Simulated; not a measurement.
According to plane-wave PAW HSE06, MgSe in the zinc blende structure (F-43m) relaxes to a = 5.954 Å. Se has 4 nearest neighbours from 2.58 Å (tetrahedral); Mg has 4 nearest neighbours from 2.58 Å (tetrahedral).

The Kohn–Sham gap is 3.60 eV (direct). The valence maximum lies at Γ and the conduction minimum at Γ.

The bulk modulus is 48.9 GPa. Bader charges are Se -1.63, Mg +1.63 e.

A made-up cell: these elements were put on the sites of a structure type; the Crystallography Open Database copy checked does not list it. COD files the formula under space group No. 225, so this cell is another polymorph or a model. Whether it is the stable phase at ambient conditions was not checked. The cell was relaxed with HSE06 under the symmetry of its start; its stability against distortions is not shown here. The hybrid was solved on a coarse mesh, the path and, where they were found, the r²SCAN edge points; its band edges are the extreme levels among these. Scalar-relativistic: spin–orbit coupling is off unless named, which matters more the heavier the elements.

Potentials: the later of the program's two PAW sets.
